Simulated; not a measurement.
InRh (CsCl type, space group No. 221) at seven volumes, plane-wave PAW LDA, scaled uniformly. One row is withheld.

| V (Å³/atom) | P (GPa) |
|---|---|
| 14.366 | 22.70 |
| 14.839 | 13.73 |
| 15.313 | 6.24 |
| 15.786 | 0.00 |
| 16.260 | ? |
| 16.734 | -9.54 |
| 17.207 | -13.10 |

Question: Fit the shown pressures and predict the withheld one.

Answer: P = (3/2)B₀(x^(7/2) − x^(5/2))[1 + (3/4)(B′ − 4)(x − 1)] with x = (V₀/V)^(2/3). Least squares on the six rows gives V₀ = 15.786 Å³/atom, B₀ = 189 GPa, B′ = 5.09. At V = 16.260, x = 0.9805 and P = -5.19 GPa. The run itself gave -5.21 GPa.

Space group Pm-3m (CsCl type). The workflow started from a Materials Project entry (that database holds measured and hypothetical structures alike); the Crystallography Open Database files this formula in space group No. 221, but the cells were not matched. Its standing as an ambient phase is unchecked. Symmetry was held in the LDA relaxation. At this level the phase is mechanically unstable. The run is not spin-polarised.

Potentials: the later of the program's two PAW sets.
